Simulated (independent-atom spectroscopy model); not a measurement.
Calculated for a thin film: kinematic factor at the mean atomic weight, Rutherford cross section in the laboratory frame with L'Ecuyer screening, area = atoms × cross section. Energy loss, isotope splitting and nuclear resonances are left out, resolution is ideal, and atoms about as light as the ion give no peak. Conditions: 2 MeV ⁴He ions, scattering angle 150°.

Q: Which composition gives this spectrum?

```tsv
energy (keV)	relative intensity
1310	41.6
1679	100.0
1769	63.2
```

In this model the signal per atom, relative to the largest, is 0.110 for the peak at 1310, 0.527 for the peak at 1679, 1.00 for the peak at 1769.

A. RbSbCl₆
B. Rb₂SbCl₂
C. Rb₂SbCl₆
D. Rb₃SbCl₆

A: D. Assignments: 1310 Cl, 1679 Rb, 1769 Sb. Intensity over signal per atom gives Cl 41.6/0.110 ≈ 380, Rb 100.0/0.527 ≈ 190, Sb 63.2/1.00 ≈ 63, in the ratio 6 : 3 : 1.
